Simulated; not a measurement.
A starting guess for Ge₂Sb₂Te₅:

```xyz
9
Lattice="2.1285 1.2289 17.3800 -2.1285 1.2289 17.3800 0.0000 -2.4578 17.3800" Properties=species:S:1:pos:R:3 pbc="T T T"
Te     0.0000     0.0000     0.0000
Ge     0.0000     0.0000    36.4980
Te     0.0000     0.0000    20.8560
Sb     0.0000     0.0000     5.2140
Te     0.0000     0.0000    41.7120
Te     0.0000     0.0000    10.4280
Sb     0.0000     0.0000    46.9260
Te     0.0000     0.0000    31.2840
Ge     0.0000     0.0000    15.6420
```

Problem. What pressure and largest force component does plane-wave PAW r²SCAN+D4 find here?

Solution. 1.1 GPa and 1.23 eV/Å.

Problem. Cell and atoms are relaxed under the start's symmetry. What changes?

Solution. The volume grows by 0.2 % and the energy changes by -36 meV/atom; space group R-3m. Structure at the end of this first relaxation, on a coarse k-mesh:
```xyz
9
Lattice="2.1208 1.2244 17.5375 -2.1208 1.2244 17.5375 0.0000 -2.4489 17.5375" Properties=species:S:1:pos:R:3 pbc="T T T"
Te     0.0000     0.0000     0.0000
Ge     0.0000     0.0000    36.7935
Te     0.0000     0.0000    20.9260
Sb     0.0000     0.0000     5.4196
Te     0.0000     0.0000    42.1972
Te     0.0000     0.0000    10.4155
Sb     0.0000     0.0000    47.1931
Te     0.0000     0.0000    31.6867
Ge     0.0000     0.0000    15.8192
```

The start of the workflow was typed in or built on a structure type; neither database checked (COD, Materials Project) lists it. It is not the phase usual at ambient conditions (space group No. 164). The cell was relaxed with r²SCAN+D4 under the symmetry of its start; whether a distortion lowers the energy is not shown. Spin–orbit coupling is left out wherever it is not named.

Potentials: the earlier of the program's two PAW sets. The files were generated under PBE; for other functionals the program regenerates the frozen cores, and for LDA and PBEsol the local potential too.
